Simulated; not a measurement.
Relaxed-ion elastic tensor of NbN3 (ReO3 type, Pm-3m) in GPa (Voigt order), the unnamed program at the PBEsol level (PAW); density 3.32 g/cm³, 16.87 Å³ per atom.

```
 305  40.8  40.8   0.0   0.0   0.0
40.8   305  40.8   0.0   0.0   0.0
40.8  40.8   305   0.0   0.0   0.0
 0.0   0.0   0.0   7.4   0.0   0.0
 0.0   0.0   0.0   0.0   7.4   0.0
 0.0   0.0   0.0   0.0   0.0   7.4
```

Q: Is the crystal mechanically stable?

A: Yes: the smallest eigenvalue of C is 7.4 GPa.

Q: Work out the Voigt and Reuss bounds. Is their mean of use?

A: K_V = 129, K_R = 129; G_V = 57.2, G_R = 11.8 GPa. The bounds lie so far apart that a Hill average or a Debye temperature from it would say little.

The start of the workflow was typed in or built on a structure type; neither database checked (COD, Materials Project) lists it. Its standing as an ambient phase is unchecked. The PBEsol relaxation kept the symmetry of its start, as lowered by the spin order; its stability against distortions is not shown here. Spin order of the final state: ferrimagnetic, chosen from 4 collinear starts compared on coarse meshes (ties went to the first, and starts can fall back to one state), not a proven ground state. Its formation energy is positive at this level, so the cell may be metastable or incomplete. No Hubbard U is applied. As this level gives no gap, shear constants depend on the k-mesh and smearing (Fermi–Dirac, 0.1 eV here).

Potentials: the earlier of the program's two PAW sets. The files were generated under PBE; for other functionals the program regenerates the frozen cores, and for LDA and PBEsol the local potential too.
